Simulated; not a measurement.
ScAs:
```yaml
crystal:
  lattice:
    - [0.00000, 2.67711, 2.67711]
    - [2.67711, 0.00000, 2.67711]
    - [2.67711, 2.67711, 0.00000]
  atoms:
    - { symbol: Sc, position: [0.00000, 0.00000, 0.00000] }
    - { symbol: As, position: [0.50000, 0.50000, 0.50000] }
```

Relaxed with LDA.

Question: Decompose the optical modes at the zone centre into irreducible representations, and say which are infrared and Raman allowed.

Answer: Point group m-3m: Γ_opt = T1u. Infrared: T1u. Raman: none.

Question: Assign frequencies (DFPT, DFT-LDA with PAW potentials).

Answer: T1u 257 cm⁻¹.

Space group Fm-3m (rock salt). The first step of the workflow began from a Materials Project structure, measured or hypothetical; the Crystallography Open Database files this formula in space group No. 225, but the cells were not matched. Its standing as an ambient phase is unchecked. The cell was relaxed with LDA under the symmetry of its start; of distortions, only those at the zone centre were tested. No spin polarisation was allowed. As this level gives no gap, phonon frequencies hold no LO–TO term and depend on the k-mesh and smearing (Fermi–Dirac, 0.1 eV here).

Potentials: the later of the program's two PAW sets.
